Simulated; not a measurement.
Relaxed Al2Cu (Al2Cu type, space group I4/mcm):

```
Al2Cu
1.0
   -3.00102     3.00102     2.40723
    3.00102    -3.00102     2.40723
    3.00102     3.00102    -2.40723
Al Cu
4 2
Cartesian
  0.95391   3.95493   0.00000
  0.95391   2.04711   2.40723
  2.04711   0.95391   0.00000
  2.04711  -0.95391   2.40723
  0.00000   0.00000   1.20361
  0.00000   0.00000   3.61084
```

In this cell atom 1 (Al, nearest neighbour Cu at 2.559 Å; its periodic images, 4.8 Å or more away, move with it) is moved by s towards the nearest neighbour, unit vector (0.800, -0.373, -0.470); all other atoms and the cell stay fixed.

These are PBEsol (plane waves to 420 eV, PAW, scalar-relativistic) values and carry that method's errors. k mesh 10×10×10 (Γ-centred), Fermi-Dirac smearing 0.05 eV. E stands for the smeared free energy. With partly filled bands, energies and forces of such displacements shift with the k mesh and the smearing. Al2Cu is run without spin polarisation. Al2Cu was relaxed with its symmetry unable to fall. The PAW data are the program's earlier set. ΔE is measured from the undisplaced structure. The last digit holds for this mesh only.

| s (Å) | ΔE (meV/cell) |
|---|---|
| -0.260 | 191.7 |
| -0.208 | 123.2 |
| -0.156 | 69.9 |
| -0.104 | 31.5 |
| -0.052 | 8.1 |
| 0.000 | 0.0 |
| 0.052 | 7.9 |
| 0.104 | 33.0 |
| 0.156 | 76.6 |
| 0.208 | 140.6 |
| 0.260 | 227.5 |

Task: What force constant k = d²E/ds² at s = 0 does the table give?

Result: 5.9 eV/Å². It is the second difference of the nearest points, corrected with the next pair.

Task: With k = 5.92 eV/Å² from the forces, is the well harmonic out to s = 0.260 Å?

Result: ½ks² = 200 meV/cell against the computed 228 meV/cell, so the well is stiffer than harmonic there.

(For displaced atoms, the force is minus the slope of the energy, and its curvature is a force constant, which sets phonon frequencies.)
